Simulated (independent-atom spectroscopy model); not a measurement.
**X-ray reflectivity of La₂O₃ / Pt / NiO / C / MgO**

Simulated: specular X-ray reflectivity by Parratt recursion with Névot-Croce roughness and Henke factors; no beam divergence or background; θ is the grazing angle of incidence, not 2θ. Photon energy 6930.3 eV; layers from the top.

```tsv
layer	density (g/cm³)	thickness (nm)	roughness of its top (nm)
La₂O₃	6.1	2.33	0.78
Pt	18.84	25.9	0.15
NiO	6.14	12	0.81
C	2.08	2.48	0.16
MgO	3.58	substrate	0.44
```

| θ (°) | log₁₀ R |
| --- | --- |
| 0.08 | -0.02 |
| 0.11 | -0.03 |
| 0.14 | -0.04 |
| 0.17 | -0.05 |
| 0.2 | -0.06 |
| 0.23 | -0.07 |
| 0.26 | -0.07 |
| 0.29 | -0.09 |
| 0.32 | -0.10 |
| 0.35 | -0.11 |
| 0.38 | -0.12 |
| 0.41 | -0.14 |
| 0.44 | -0.15 |
| 0.47 | -0.17 |
| 0.5 | -0.19 |
| 0.53 | -0.22 |
| 0.56 | -0.26 |
| 0.59 | -0.33 |
| 0.62 | -0.43 |
| 0.65 | -0.63 |
| 0.68 | -0.84 |
| 0.71 | -1.05 |
| 0.74 | -1.32 |
| 0.77 | -1.45 |
| 0.8 | -1.48 |
| 0.83 | -1.62 |
| 0.86 | -2.03 |
| 0.89 | -2.17 |
| 0.92 | -1.86 |
| 0.95 | -1.90 |
| 0.98 | -2.36 |
| 1.01 | -2.83 |
| 1.04 | -2.40 |
| 1.07 | -2.33 |
| 1.1 | -2.50 |
| 1.13 | -2.61 |
| 1.16 | -2.68 |
| 1.19 | -3.00 |
| 1.22 | -3.04 |
| 1.25 | -2.61 |
| 1.28 | -2.49 |
| 1.31 | -2.73 |
| 1.34 | -3.43 |
| 1.37 | -3.13 |
| 1.4 | -2.75 |
| 1.43 | -2.77 |
| 1.46 | -3.02 |
| 1.49 | -3.12 |
| 1.52 | -3.05 |
| 1.55 | -3.15 |
| 1.58 | -3.27 |
| 1.61 | -3.07 |
| 1.64 | -2.93 |
| 1.67 | -3.05 |
| 1.7 | -3.44 |
| 1.73 | -3.49 |
| 1.76 | -3.16 |
| 1.79 | -3.08 |
| 1.82 | -3.25 |
| 1.85 | -3.49 |

The reflectivity stays below one half from 0.59° on. Away from its ends the grid shows 7 minima deeper than 0.02 in log₁₀ R, and log₁₀ R is -3.5 at 1.85°. Above the critical angle this step would barely resolve the fastest fringes.
